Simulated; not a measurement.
Consider the following.

Relaxed Al (space group P6_3/mmc):

```yaml
crystal:
  lattice:
    - [5.61231, 0.00000, 0.00000]
    - [-1.40308, 2.43020, 0.00000]
    - [0.00000, 0.00000, 9.30467]
  atoms:
    - { symbol: Al, position: [0.00000, 0.00000, 0.00000] }
    - { symbol: Al, position: [0.50000, 0.00000, 0.00000] }
    - { symbol: Al, position: [0.00000, 0.00000, 0.50000] }
    - { symbol: Al, position: [0.50000, 0.00000, 0.50000] }
    - { symbol: Al, position: [0.16667, 0.66667, 0.25000] }
    - { symbol: Al, position: [0.66667, 0.66667, 0.25000] }
    - { symbol: Al, position: [0.33333, 0.33333, 0.75000] }
    - { symbol: Al, position: [0.83333, 0.33333, 0.75000] }
```

The atoms are displaced by Q × the pattern below (from a DFPT mode at M = (0.5, 0.0, 0.0), largest move 1; Q in Å), at fixed cell. (q is in reciprocal vectors of the primitive cell; the cell shown is doubled to hold the pattern.)

| atom | x | y | z |
|---|---|---|---|
| Al1 | 0.586 | 0.338 | -0.394 |
| Al2 | -0.586 | -0.338 | 0.394 |
| Al3 | 0.586 | 0.338 | 0.394 |
| Al4 | -0.586 | -0.338 | -0.394 |
| Al5 | 0.866 | 0.500 | 0.000 |
| Al6 | -0.866 | -0.500 | 0.000 |
| Al7 | -0.866 | -0.500 | 0.000 |
| Al8 | 0.866 | 0.500 | 0.000 |

These are LDA (plane waves to 420 eV, PAW, scalar-relativistic) values and carry that method's errors. k mesh 19×19×5 (Γ-centred), Fermi-Dirac smearing 0.05 eV. Energies are smeared free energies. With partly filled bands, energies and forces of such displacements shift with the k mesh and the smearing. Al was relaxed with its symmetry unable to fall. This structure of Al comes from the Materials Project and wasn't matched to a measured cell, so whether it has been observed is unchecked; the measured ambient cells at hand have space group No. 225. ΔE is measured from the undisplaced structure.

The scan covers Q from -0.100 to 0.100 Å in 13 points.

Which space group does the distorted structure have?

Pmmn (No. 59), lowered from P6_3/mmc.

What is the energy change at Q = 0.100 Å?

345 meV/cell.

What harmonic wavenumber does the curvature at Q = 0 give?

326 cm⁻¹.

(For displaced atoms, the force is minus the slope of the energy, and its curvature is a force constant, which sets phonon frequencies.)
